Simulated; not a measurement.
This ZrBrCl structure is the end of a relaxation. The cell was found from a structure generator's guess, not taken from experiment.

All numbers below come from DFT PBE, scalar-relativistic, plane waves, PAW. Cutoff 420 eV, Γ-centred mesh, Gaussian smearing, no spin polarisation.

The sheet is periodic along a and b; c holds vacuum.

```
CELL_PARAMETERS angstrom
3.41987 0.00000 0.00000
-1.70993 2.96169 0.00000
0.00000 0.00000 31.19885
ATOMIC_POSITIONS crystal
Zr 0.00000 0.00000 0.27540
Br 0.33333 0.66667 0.21337
Cl 0.66667 0.33333 0.33203
```

Energies over the elements count from the elements' standard structures at the same level (Cl₂ as a molecule), with no fitted energy shifts. The references include crystalline Br.

(1) What layer group does it have?

(2) How far does it lie from the elements in energy?

(3) Is it a metal?

## Answers

(1) p3m1 (No. 69). In-plane cell: a = 3.420 Å, b = 3.420 Å, γ = 120.0°, thickness 3.70 Å between the outermost nuclei. Zr at height 1.94 Å has 3 Cl at 2.65 Å and 3 Br at 2.76 Å; Br at height 0.00 Å has 3 Zr at 2.76 Å; Cl at height 3.70 Å has 3 Zr at 2.65 Å.

(2) −1.40 eV/atom. It lies below the elements, which doesn't yet make it stable against other compounds or structures.

(3) Yes, bands cross the Fermi level on the 18×18×1 mesh.

The last run used an 18×18×1 mesh for its 3-atom cell and Gaussian smearing of 0.10 eV. The reference form of Br is held partly by dispersion forces, which this level lacks. Symmetry constrained the relaxation, so the result can be a saddle point.

Wall-clock times with 3 atoms in the input, where recorded: PBE single point (2 runs), 4.4 to 18 s each; PBE cell relaxation (3 runs), 34 to 72 s each. They ran on one thread of Intel Xeon at 2.6 GHz (Ice Lake). Launch command: `dft run input.yaml --threads 1 --pin off --max-ram 2560MiB --backend cpu --events-out ev --progress --plain --runs-dir out`. This isn't a like-for-like benchmark. The hosts were shared with other jobs. The program was a development build.
